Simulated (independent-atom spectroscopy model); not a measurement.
Calculated thin-foil intensities (RBEB ionisation, xraylib yields and rates) for an ideal detector. Only a fixed set of main lines is modelled (Kα, Kβ; from Sc Lℓ, Lη, Lα, Lβ1-4,6,15, Lγ1-3; from Gd Mα and Mβ, which are rough), and Siegbahn partners within 80 eV are merged at their weighted mean. Lines under 0.5 % are left out. Conditions: 200 keV beam, spectrum up to 40 keV.

Question: Which composition gives this spectrum?

```tsv
energy (keV)	relative intensity
1.522	100.0
1.570	25.9
2.503	0.78
2.838	20.9
2.990	7.8
3.062	1.8
3.172	1.7
3.329	0.64
6.545	2.7
7.411	59.9
7.580	0.67
8.313	4.9
8.402	25.1
8.456	0.63
8.537	6.5
8.757	10.2
9.780	4.5
10.121	2.8
21.020	2.6
21.177	4.9
23.809	1.3
```

In this model the signal per atom, relative to the largest, is 1.00 for the peak at 1.522, 0.626 for the peak at 2.838.

A. Yb₃Pd
B. Yb₂Pd
C. YbPd
D. Yb₃Pd₄

Answer: A. Assignments: 1.522 Yb Mα1,2, 1.570 Yb Mβ, 2.503 Pd Lℓ, 2.838 Pd Lα1,2, 2.990 Pd Lβ1, 3.062 Pd Lβ3,4, 3.172 Pd Lβ2,15, 3.329 Pd Lγ1, 6.545 Yb Lℓ, 7.411 Yb Lα1,2, 7.580 Yb Lη, 8.313 Yb Lβ4, 8.402 Yb Lβ1, 8.456 Yb Lβ6, 8.537 Yb Lβ3, 8.757 Yb Lβ2,15, 9.780 Yb Lγ1, 10.121 Yb Lγ2,3, 21.020 Pd Kα2, 21.177 Pd Kα1, 23.809 Pd Kβ1,3. Intensity over signal per atom gives Yb 100.0/1.00 ≈ 100, Pd 20.9/0.626 ≈ 33, in the ratio 3 : 1.
